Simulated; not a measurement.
# Energy landscape near a ZnHg3 structure

Theory: DFT PBE, scalar-relativistic, plane waves, PAW.

Plane waves to 420 eV, a k mesh through Γ of 10×10×10 on the computed 4-atom cell and Gaussian smearing (0.10 eV); no spin polarisation.

Reference cell:

```xyz
4
Lattice="0.0000 3.7085 3.7085 3.7085 0.0000 3.7085 3.7085 3.7085 0.0000" Properties=species:S:1:pos:R:3 pbc="T T T"
Zn    0.0000    0.0000    0.0000
Hg    1.8543    1.8543    1.8543
Hg    5.5628    5.5628    5.5628
Hg    3.7085    3.7085    3.7085
```

Each variant moves atoms of this cell by the vectors given, if any (Å), and then applies a symmetric strain (tensor components, Cartesian axes). The reference cell isn't relaxed at this level. Energies are per atom at zero smearing, counted from the lowest variant. Pressure is positive in compression.

1. strain (xx yy zz yz xz xy, %) -3.81 -3.56 -2.53 1.00 0.59 -0.62; moves: Zn1 (-0.024, 0.009, -0.021); Hg2 (0.019, -0.014, -0.005); Hg3 (0.009, -0.024, 0.017); Hg4 (-0.003, 0.029, 0.009)
2. strain (xx yy zz yz xz xy, %) 0.90 0.90 0.90 0.00 0.00 0.00
3. strain (xx yy zz yz xz xy, %) 0.43 -5.58 0.43 0.00 0.00 0.00
4. strain (xx yy zz yz xz xy, %) -1.03 -1.03 -1.03 0.00 0.00 0.00
5. strain (xx yy zz yz xz xy, %) -3.16 -3.16 -3.16 0.00 0.00 0.00

Q: Order the variants by energy, lowest first.

A: 4 (0.0 meV/atom), 3 (0.9 meV/atom), 2 (3.7 meV/atom), 5 (7.6 meV/atom), 1 (10.1 meV/atom). Neighbours within 1 meV/atom are level.

Q: Order them by pressure, highest first.

A: 1 (2.00 GPa), 5 (1.72 GPa), 3 (0.46 GPa), 4 (0.09 GPa), 2 (-0.89 GPa).

Spin–orbit coupling is left out, which can shift energies with elements as heavy as these.

Cost: 5 timed runs behind this (PBE single point; inputs of 4 atoms) needed 4.3 to 78 s of wall time each (median 5.1 s), on one thread (processor not recorded). Launch command: `dft run input.yaml --threads 1 --pin off --max-ram 1331MiB --backend cpu --events-out ev --progress --plain --runs-dir out`. The program was a development build.
